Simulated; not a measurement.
## VN (rock salt), scan of one atom of the cell

Starting cell, VN (rock salt):

```xyz
2
Lattice="0.0000 2.0524 2.0524 2.0524 0.0000 2.0524 2.0524 2.0524 0.0000" Properties=species:S:1:pos:R:3 pbc="T T T"
N      0.0000     0.0000     0.0000
V      2.0524     2.0524     2.0524
```

Scan: atom 1 (N, nearest neighbour V at 2.052 Å; its periodic images, 2.9 Å or more away, move with it) is displaced along Cartesian z, direction (0.000, 0.000, 1.000) in Cartesian axes, by s. The other atoms stay.

The numbers are results of r2SCAN (plane waves to 500 eV, PAW, scalar-relativistic), not measurements. k mesh 16×16×16 (Γ-centred), Fermi-Dirac smearing 0.05 eV. Energies are smeared free energies. Compression counts positive. Left out: 4 of 11 points, with atoms too close for the PAW data. With partly filled bands, energies and forces of such displacements shift with the k mesh and the smearing. F∥ is the force on the atom along that direction. On this mesh the relaxed cell isn't quite at rest: it carries a pressure of -0.8 GPa (compression positive) at the zero of the scan. Relaxed VN ends ferromagnetic. The PAW data are the program's earlier set. VN was relaxed with its symmetry unable to fall. The magnetic order is the one the run started from; other orders were not tried. The zero of ΔE is the undisplaced structure.

```tsv
s (Å)	ΔE (meV/cell)	F∥ (eV/Å)	P (GPa)
-0.372	660	5.051	25.7
-0.248	233	2.221	10.3
-0.124	48	0.855	1.8
0.000	0	0.000	-0.8
0.124	48	-0.855	1.8
0.248	233	-2.221	10.3
0.372	660	-5.051	25.7
```

Derived quantities:

```
Item                                                                                                                                                  Value
--------------------------------------------------------  -------------------------------------------------------------------------------------------------
Energy at s = 0.372 Å                                                                                                                          660 meV/cell
Force along the line at s = -0.372 Å                                                                                                              5.05 eV/Å
Symmetry of the curve                                                                                                         even: the same for both signs
Shape of the curve                                                                           a single well with its minimum at or next to zero displacement
Force constant k = d²E/ds² at s = 0 (finite differences)                                                                                         6.21 eV/Å²
Harmonic estimate at the end of the scan                  ½ks² = 429 meV/cell against the computed 660 meV/cell, so the well is stiffer than harmonic there
Zone-centre optical wavenumber from k                                                                                                              392 cm⁻¹
```

The 11 points together took very roughly 30 core-minutes.

(A displaced cell: forces are minus the slopes of the energy, force constants its curvatures, and phonons follow from these.)
